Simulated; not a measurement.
Input file for the unnamed code:

Unnamed-code input:
```yaml
crystal:
  lattice:
    - [0.0, 2.58, 2.58]
    - [2.58, 0.0, 2.58]
    - [2.58, 2.58, 0.0]
  atoms:
    - { symbol: Ce, position: [0.0, 0.0, 0.0], spin: 1.0 }
kpoints:
  mp_grid: { grid: [11, 11, 11] }
basis: { xc_grid: 2 }
hamiltonian:
  xc: lda
  pseudopotentials: { kind: paw }
magnetization: { spin_polarized: true }
scf:
  occupations: { method: gaussian, width: 0.1 }
relax:
  f_tol: 0.02
  max_steps: 150
  cell: {}
output: { eigenvalues: true, populations: true }
```

Output (shortened):

```
Relaxation: its limit of steps is 150 (relax.max_steps)
Ce: projections on atomic orbitals take those of the free atom [Kr 4d10] 4f1 5s2 5p6 5d1 6s2, of charge +0.00 (hamiltonian.pseudopotentials.projection_atoms) …
Pseudopotentials: kind: paw
Pseudopotential: Ce, paw, valence charge 12
Functional definition: SPW92
Crystal: 1 atoms, lattice volume = 34.347 Å³
Basis set: ecut = 420 eV, 645 PW (Γ), exchange–correlation on 50×50×50 points (8 copies of the dense FFT grid, shifted against one another)
Bands: 16, of which v1, the nominal top of the filled ones, is band 6 counted from 1 (5 counted from 0)
Symmetry: 48 space group operations
Space group: Fm-3m (ITA 225), of the structure as read, at distance tolerance 3.3e-5 Å
k-points: 56 of 1331
PAW frozen core: Ce, regenerated for the run's functional, and the local potential with it
Initial density: superposition of atomic densities (chi_scale 0.1, normalization cell)
Starting moments: Σ|m| = 1 μB on 1 of 1 site
Initial wavefunctions: pseudopotential atomic-orbital guess
Eigensolver: davidson
Functional: x = slater, c = lda
Mixer restart at iter 1: flushing history
all-band conjugate gradients solve this SCF's bands
SCF 1 converged in 12 iterations: F = -6397.176861 eV  dr2 = 2.20e-9
relax step   1: F+E_penalty+E_count = -6397.17686059 eV  Δ(F+E_penalty+E_count) = +0.000e0 eV  max|allowed force component| = 0.000e0 eV/Å  Δτ_max = 0.0000 Å  P = -9.643 GPa  Ω = 34.347 Å³  (12 SCF iters, dr2 threshold 1.00e-7 eV, accepted)
density extrapolation: transplant  |δρ|_rms = 2.926e-2 e/Å³  SAD shift = 4.886e-2 e/Å³
Crystal: 1 atoms, lattice volume = 29.565 Å³
Basis set: ecut = 420 eV, 561 PW (Γ), exchange–correlation on 50×50×50 points (8 copies of the dense FFT grid, shifted against one another)
Initial density: handed on by an earlier stage of this run
Starting moments: Σ|m| = 1 μB on 1 of 1 site; this step starts from the density that it was given
Initial wavefunctions: those handed on with the density
WARN: the starting moments were not kept: the SCF closed with an absolute magnetisation of 2.3e-6 μB, where they sum to 1 μB in size (1 site) …
SCF 2 converged in 10 iterations: F = -6397.455299 eV  dr2 = 6.23e-10
relax step   2: F+E_penalty+E_count = -6397.45529859 eV  Δ(F+E_penalty+E_count) = -2.784e-1 eV  max|allowed force component| = 0.000e0 eV/Å  Δτ_max = 0.0000 Å  P = -8.369 GPa  Ω = 29.565 Å³  energy of the carried Pulay correction = +9.143e-4 eV  (10 SCF …
density extrapolation: transplant  |δρ|_rms = 3.412e-2 e/Å³  SAD shift = 5.661e-2 e/Å³
Crystal: 1 atoms, lattice volume = 25.248 Å³
Basis set: ecut = 420 eV, 531 PW (Γ), exchange–correlation on 50×50×50 points (8 copies of the dense FFT grid, shifted against one another)
the starting moments were not kept: the SCF closed with an absolute magnetisation of 8.2e-7 μB, where they sum to 1 μB in size (1 site) …
SCF 3 converged in 9 iterations: F = -6397.632672 eV  dr2 = 7.70e-9
relax step   3: F+E_penalty+E_count = -6397.63267240 eV  Δ(F+E_penalty+E_count) = -1.774e-1 eV  max|allowed force component| = 0.000e0 eV/Å  Δτ_max = 0.0000 Å  P = -4.042 GPa  Ω = 25.248 Å³  energy of the carried Pulay correction = +1.981e-3 eV  (9 SCF iters, …
density extrapolation: transplant  |δρ|_rms = 3.903e-2 e/Å³  SAD shift = 5.003e-2 e/Å³
Crystal: 1 atoms, lattice volume = 22.231 Å³
Basis set: ecut = 420 eV, 411 PW (Γ), exchange–correlation on 50×50×50 points (8 copies of the dense FFT grid, shifted against one another)
the starting moments were not kept: the SCF closed with an absolute magnetisation of 7.4e-7 μB, where they sum to 1 μB in size (1 site) …
SCF 4 converged in 9 iterations: F = -6397.656261 eV  dr2 = 7.57e-9
relax step   4: F+E_penalty+E_count = -6397.65626121 eV  Δ(F+E_penalty+E_count) = -2.359e-2 eV  max|allowed force component| = 0.000e0 eV/Å  Δτ_max = 0.0000 Å  P = +2.395 GPa  Ω = 22.231 Å³  energy of the carried Pulay correction = +2.926e-3 eV  (9 SCF iters, …
density extrapolation: transplant  |δρ|_rms = 4.364e-2 e/Å³  SAD shift = 1.836e-2 e/Å³
Crystal: 1 atoms, lattice volume = 23.265 Å³
Basis set: ecut = 420 eV, 459 PW (Γ), exchange–correlation on 50×50×50 points (8 copies of the dense FFT grid, shifted against one another)
the starting moments were not kept: the SCF closed with an absolute magnetisation of 8.6e-7 μB, where they sum to 1 μB in size (1 site) …
SCF 5 converged in 9 iterations: F = -6397.662106 eV  dr2 = 7.97e-10
relax step   5: F+E_penalty+E_count = -6397.66210554 eV  Δ(F+E_penalty+E_count) = -5.844e-3 eV  max|allowed force component| = 0.000e0 eV/Å  Δτ_max = 0.0000 Å  P = -0.354 GPa  Ω = 23.265 Å³  energy of the carried Pulay correction = +2.579e-3 eV  (9 SCF iters, …
density extrapolation: transplant  |δρ|_rms = 4.193e-2 e/Å³  SAD shift = 2.483e-3 e/Å³
Crystal: 1 atoms, lattice volume = 23.121 Å³
the starting moments were not kept: the SCF closed with an absolute magnetisation of 8.6e-7 μB, where they sum to 1 μB in size (1 site) …
SCF 6 converged in 8 iterations: F = -6397.662319 eV  dr2 = 5.19e-10
relax step   6: F+E_penalty+E_count = -6397.66231871 eV  Δ(F+E_penalty+E_count) = -2.132e-4 eV  max|allowed force component| = 0.000e0 eV/Å  Δτ_max = 0.0000 Å  P = -0.013 GPa  Ω = 23.121 Å³  energy of the carried Pulay correction = +2.626e-3 eV  (8 SCF iters, …
Crystal: 1 atoms, lattice volume = 23.121 Å³
Basis set: ecut = 420 eV, 459 PW (Γ), exchange–correlation on 48×48×48 points (8 copies of the dense FFT grid, shifted against one another)
Initial wavefunctions: pseudopotential atomic-orbital guess (no wavefunctions were taken with the density)
the starting moments were not kept: the SCF closed with an absolute magnetisation of 2.9e-9 μB, where they sum to 1 μB in size (1 site) …
SCF 7 converged in 7 iterations: F = -6397.660884 eV  dr2 = 4.60e-12
relax step   7: F+E_penalty+E_count = -6397.66088358 eV  Δ(F+E_penalty+E_count) = +1.435e-3 eV  max|allowed force component| = 0.000e0 eV/Å  Δτ_max = 0.0000 Å  P = -0.035 GPa  Ω = 23.121 Å³  stress off target by 3.51e-2 GPa  SCF on the basis re-selected at …
the relaxation's final electronic state is not compared with the one that a single-point calculation of its input finds at the relaxed geometry …
SCF converged after 7 iterations
Magnetization:  0.0000 μB (6.0000 up, 6.0000 down)
Absolute magnetization: 0.0000 μB (∫|ρ↑−ρ↓|, with the PAW one-centre terms)
Spin contamination: 0.0000 ħ² per cell (⟨S²⟩ above its minimum at these occupations)
Per-site moments (μB) at R_I (Å): [(-2.161510135164579e-9, 1.3190570622943145)]
Free energy (F): -6397.660884 eV
Harris-Foulkes:  -6397.660884 eV  (|F-HF|=5.46e-12)
Internal energy: -6397.651939 eV  (E = F + TS)
E sigma→0 (E₀):  -6397.656411 eV
Entropy (-TS):   -0.008945 eV (-8.945 meV/atom)
Fermi energy:    18.716767 eV
--- Per-component energies (eV) ---
  E_band       = 48.576110
  E_kinetic    = 377.247701
  E_local      = -250.046923  (includes V_loc(G=0)·N_el)
  E_nonlocal   = -35.508456
  E_hartree    = 88.470021
  E_xc         = -223.903878
  E_vxc        = -250.448841  (∫ρ·V_xc dr)
  E_paw        = -5303.216935  (= ΣΔE_a)
  E_vpaw       = 30.392619  (= ΣTr[D̂ρ^β])
  E_aug_tail   = 0.000000  (compensation charges beyond the density's cutoff)
  E_ewald      = -1051.128819
  E_core_change = 0.435350  (= ΣΔE_core)
  E_smearing   = -0.008945  (= −TS)
  E_closure    = 0.000000  (closes the sum)
  Σ components = -6397.660884   (vs F -6397.660884, Δ=0.00e0)
--- Forces (eV/Å), atoms counted from 1 ---
  atom   1  Ce     0.00000000     0.00000000     0.00000000
  max |Σ_I F_I| component: 0.0 eV/Å
--- Stress (GPa, compression-positive) ---
       -0.035076       0.000000       0.000000
        0.000000      -0.035076       0.000000
        0.000000       0.000000      -0.035076
  P = ⅓ Tr σ = -0.0351 GPa (-0.351 kbar)
  The stress holds the Pulay correction. Without it, at fixed plane waves, as pw.x and ABINIT print it: P = -0.0952 GPa
  The stress includes an estimate of the error left by incomplete SCF convergence (largest component -0.0003 GPa).
--- Band table (eV; the first three rows and the last of 112) ---
  k-point 0 ↑: bands = ["-16.2781", "3.3139", "3.3139", "3.3139", "16.2629", "18.3631", "19.1286", "19.1286", "19.1286", "20.0633", "20.0633", "20.0633", "20.4005", "20.4005", "20.4005", "24.4106"]
  k-point 1 ↑: bands = ["-16.2183", "2.9196", "3.2707", "3.2707", "16.6953", "18.2304", "19.0845", "19.1429", "19.1429", "19.7682", "19.7682", "20.0657", "20.4986", "20.8494", "20.8494", "24.2453"]
  k-point 2 ↑: bands = ["-16.0529", "1.9590", "3.1575", "3.1575", "17.2183", "18.4204", "18.9681", "19.1866", "19.1866", "19.5158", "19.5158", "20.0720", "20.8583", "21.3003", "21.3003", "24.1836"]
  k-point 55 ↓: bands = ["-15.1661", "0.4882", "0.6803", "1.7930", "17.2048", "18.5991", "18.8815", "18.9253", "19.5056", "19.5598", "19.8260", "19.9738", "20.4895", "21.3762", "23.6959", "28.4933"]
  band table: 16 of 16 bands, residual norms ≤ 1.0e-3 eV
--- Relaxed structure (6 steps of the walk, 6 accepted, 1 SCFs on fresh bases) ---
  F+E_penalty+E_count = -6397.66088358 eV   max|allowed force component| = 0.000e0 eV/Å   (the final SCF, on the basis selected at the relaxed cell)
to start a new deck from the relaxed geometry:
  cell:  # Å, volume = 23.1209 Å³
    - [0.0, 2.261125317625009, 2.261125317625009]
    - [2.261125317625009, 0.0, 2.261125317625009]
    - [2.261125317625009, 2.261125317625009, 0.0]
  atoms:
    - { symbol: Ce, position: [0.0, 0.0, 0.0] }
--- Löwdin populations: 1 site ---
  site symbol       q [e]    m [muB]
     0     Ce     11.9750     0.0000
  spilling = 0.002080 (of n_electrons = 12.000000)
```

Cost: around 30 core-seconds (rough) on shared cores.

The cell was relaxed with LDA under the symmetry of its start. The workflow began spin-polarised and lost its moments. The 4f shell is in the valence. No Hubbard U is applied. Scalar-relativistic: spin–orbit coupling is off unless named, which matters more the heavier the elements.

Potentials: the later of the program's two PAW sets.

The unnamed code is a plane-wave DFT program.
